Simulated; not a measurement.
How the vibrations of Ag change with volume

Level of theory: DFT LDA, scalar-relativistic, plane waves, PAW. Plane waves to 420 eV; Γ-centred k mesh 18×18×10; Fermi-Dirac smearing of 0.15 eV. No spin polarisation. Phonons by linear response, acoustic sum rule imposed.

Equilibrium structure at this level:
```
Ag
1.0
     2.82608    0.00000    0.00000
    -1.41304    2.44746    0.00000
     0.00000    0.00000    4.63961
Ag
2
Direct
  0.33333 0.66667 0.25000
  0.66667 0.33333 0.75000
```

In a metal, frequencies depend on the k mesh and the smearing, soft modes most.

Cells at 0.98 and 1.02 times the equilibrium volume were relaxed in shape and atoms as far as symmetry leaves them free; γ = −d ln ν / d ln V, modes matched by rank.

**Question.** Give the optical frequencies at Γ (cm⁻¹) at the three volumes and the mode Grüneisen parameters.

**Answer.**
| 0.98 V | V | 1.02 V | γ | degeneracy |
| --- | --- | --- | --- | --- |
| 77 | 74 | 70 | 2.21 | 2 |
| 197 | 187 | 177 | 2.76 | 1 |

**Question.** What pressures hold the two strained cells, and what bulk modulus follows?

**Answer.** 2.94 GPa at 0.98 V and -2.57 GPa at 1.02 V, so B = −dP/d ln V ≈ 138 GPa.

This form isn't the element's structure at ambient conditions.

Cost: 6 runs of about 6.9 core-minutes in all, on AMD EPYC 7R43 (Zen 3) (shared hosts).